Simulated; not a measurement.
Zr₂S:
```yaml
crystal:
  lattice:
    - [3.54227, 0.00000, 0.00000]
    - [-1.77113, 3.06769, 0.00000]
    - [0.00000, 0.00000, 32.00000]
  atoms:
    - { symbol: Zr, position: [0.66667, 0.33333, 0.45654] }
    - { symbol: S, position: [0.00000, 0.00000, 0.50000] }
    - { symbol: Zr, position: [0.33333, 0.66667, 0.54346] }
```
The layer is periodic in x and y and isolated along z.

In-plane strain on the r²SCAN+D4-relaxed layer, atoms relaxed; plane-wave PAW r²SCAN+D4. Strained cells keep their symmetry and size, so buckling under compression is not allowed; words on stability below refer to the unstrained layer.

```
strain x / y (%)  ΔE (meV/atom)  tension xx (N/m)  tension yy (N/m)  thickness (Å)  work function (eV)
----------------  -------------  ----------------  ----------------  -------------  ------------------
-4 / -4                    53.6             -6.47             -6.47           2.93                4.24
-2 / -2                    12.7             -2.94             -2.94           2.86                4.21
-1 / 0                      1.0             -0.86             -0.49           2.80                4.20
0 / 0                       0.0              0.00              0.00           2.78                4.20
1 / 0                       1.0              0.85              0.44           2.76                4.21
2 / 2                      11.0              2.23              2.23           2.70                4.20
4 / 4                      37.5              3.45              3.45           2.60                4.23
```

Space group P-3m1 (1T M2X-type). The layer was typed in or built on a layer type; whether it exists free-standing was not checked. The cell was relaxed with r²SCAN+D4 under the symmetry of its start; its stability against distortions is not shown here. The run is not spin-polarised.

Potentials: the later of the program's two PAW sets.
